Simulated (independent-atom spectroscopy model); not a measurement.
Simulated for a thin specimen: atoms × partial cross section (first Born approximation, Dirac-Hartree-Slater continuum), single scattering, no white lines or giant resonances. Listed are K, p, d and f edges from 35 to 3200 eV; where a pair is split by more than 0.35 of the window only the lower edge is given, and overlap of windows is ignored. Conditions: 100 keV beam, collection semi-angle 50 mrad, window 100 eV.

Task: Every element of the compound shows at least one peak. Which elements are present, and in what ratio?

```
edge (eV)  relative intensity
       99               100.0
      295                12.0
      532                 4.5
     1839                0.12
```

In this model the signal per atom, relative to the largest, is 1.00 for the peak at 99, 0.239 for the peak at 295, 0.0200 for the peak at 532.

Result: K₂Si₄O₉. Assignments: 99 Si L2,3, 295 K L2,3, 532 O K, 1839 Si K. Intensity over signal per atom gives Si 100.0/1.00 ≈ 100, K 12.0/0.239 ≈ 50, O 4.5/0.0200 ≈ 220, in the ratio 4 : 2 : 9.
